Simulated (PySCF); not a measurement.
A molecule has these computed properties:

| Quantity | Value |
|---|---|
| highest occupied level (M06-2X/def2-TZVPD, PySCF; gas phase, geometry PBE0-D3(BJ)/def2-TZVPD) | -6.42 eV |
| mean static polarisability (r2SCAN/def2-TZVPD, PySCF; gas phase, geometry PBE0-D3(BJ)/def2-TZVPD) | 88.4 bohr³ |
| mean static polarisability (B3LYP/def2-TZVPD, PySCF; gas phase, geometry B3LYP-D3(BJ)/def2-TZVPD) | 83.4 bohr³ |
| orbital gap (HF/def2-TZVPD, PySCF; gas phase, geometry B3LYP-D3(BJ)/def2-TZVPD) | 7.68 eV |
| mean static polarisability (PBE/def2-TZVPD, PySCF; gas phase, geometry B3LYP-D3(BJ)/def2-TZVPD) | 86.1 bohr³ |
| orbital gap (PBE/def2-TZVPD, PySCF; gas phase, geometry B3LYP-D3(BJ)/def2-TZVPD) | 1.58 eV |
| orbital gap (M06-2X/def2-TZVPD, PySCF; gas phase, geometry PBE0-D3(BJ)/def2-TZVPD) | 5.24 eV |
| orbital gap (r2SCAN/def2-TZVPD, PySCF; gas phase, geometry PBE0-D3(BJ)/def2-TZVPD) | 1.82 eV |
| mean static polarisability (HF/def2-TZVPD, PySCF; gas phase, geometry B3LYP-D3(BJ)/def2-TZVPD) | 92.7 bohr³ |

Task: To which candidate do these values belong?
(A) HfO (SMILES [O]=[Hf])
(B) Cl3Hf+ (SMILES [Cl][Hf+]([Cl])[Cl])
(C) H3HfO3+ (SMILES [OH][Hf+]([OH])[OH])
(D) F3Hf+ (SMILES [F][Hf+]([F])[F])

Result: A, HfO (SMILES [O]=[Hf]). The others differ: F3Hf+ (SMILES [F][Hf+]([F])[F]) has orbital gap 5.74 eV (PBE/def2-TZVPD, PySCF; gas phase, geometry PBE0-D3(BJ)/def2-TZVP) and mean static polarisability 28.8 bohr³ (PBE/def2-TZVPD, PySCF; gas phase, geometry PBE0-D3(BJ)/def2-TZVP); Cl3Hf+ (SMILES [Cl][Hf+]([Cl])[Cl]) has orbital gap 3.45 eV (PBE/def2-TZVPD, PySCF; gas phase, geometry B3LYP-D3(BJ)/def2-SVP) and mean static polarisability 75.4 bohr³ (PBE/def2-TZVPD, PySCF; gas phase, geometry B3LYP-D3(BJ)/def2-SVP); H3HfO3+ (SMILES [OH][Hf+]([OH])[OH]) has orbital gap 4.04 eV (PBE/def2-TZVPD, PySCF; gas phase, geometry r2SCAN-D4/def2-SVP) and highest occupied level -15.93 eV (M06-2X/def2-TZVPD, PySCF; gas phase, geometry PBE-D3(BJ)/def2-SVP).
